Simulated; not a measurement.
hypothetical PbI2 (2H-MoS2 type, space group P6_3/mmc)

```
CELL_PARAMETERS angstrom
      4.38026     0.00000     0.00000
     -2.19013     3.79342     0.00000
      0.00000     0.00000    15.02139
ATOMIC_POSITIONS crystal
  Pb 0.33333 0.66667 0.75000
  Pb 0.66667 0.33333 0.25000
  I  0.33333 0.66667 0.11548
  I  0.66667 0.33333 0.61548
  I  0.66667 0.33333 0.88452
  I  0.33333 0.66667 0.38452
```

The slice is a (0001) plane (indices of the conventional cell) through the point (0.667, 0.333, 0.616) (fractional), spanned by u = [110] and v = [1 -1 0] in vectors of this cell: u (4.38 Å) and v (7.59 Å, at 90° to u). It covers one period; positions are fractions (u, v).

All values below come from PBEsol (plane waves to 420 eV, PAW, scalar-relativistic). k mesh 9×9×3. These are valence fields of a PAW run, semicore shells included where kept as valence: close to a nucleus they are smooth pseudo fields. PbI2 was placed on the 2H-MoS2 prototype; in this space group it isn't among the measured cells at hand, so it is a hypothetical phase, unless it forms under other conditions; the measured ambient cells at hand have space group No. 156 or 164 or 166 or 186. PbI2 was relaxed with its symmetry unable to fall. Spin-orbit coupling is left out, though I and Pb are heavy.

Question: Sketch the valence electron density on this plane as a map.

Answer: 
```tsv
v \ u	0.00	0.14	0.29	0.43	0.57	0.71	0.86
0.92	0.5	-0.1	-0.7	-1.4	-1.4	-0.7	-0.1
0.83	-0.5	-0.7	-1.2	-1.7	-1.7	-1.2	-0.7
0.75	-1.2	-1.3	-1.4	-1.4	-1.4	-1.4	-1.3
0.67	-1.6	-1.3	-0.9	-0.6	-0.6	-0.9	-1.3
0.58	-1.5	-1.0	-0.3	0.3	0.3	-0.3	-1.0
0.50	-1.4	-0.9	-0.1	1.1	1.1	-0.1	-0.9
0.42	-1.6	-1.1	-0.3	0.3	0.3	-0.3	-1.1
0.33	-1.8	-1.5	-0.9	-0.5	-0.5	-0.9	-1.5
0.25	-1.4	-1.4	-1.4	-1.3	-1.3	-1.4	-1.4
0.17	-0.5	-0.7	-1.1	-1.5	-1.5	-1.1	-0.7
0.08	0.5	0.0	-0.7	-1.3	-1.3	-0.7	0.0
0.00	1.3	0.5	-0.5	-1.3	-1.3	-0.5	0.5
```

Values: log₁₀ of the valence density in e/Å³. The scale is logarithmic, as a density can span decades between atoms and voids.
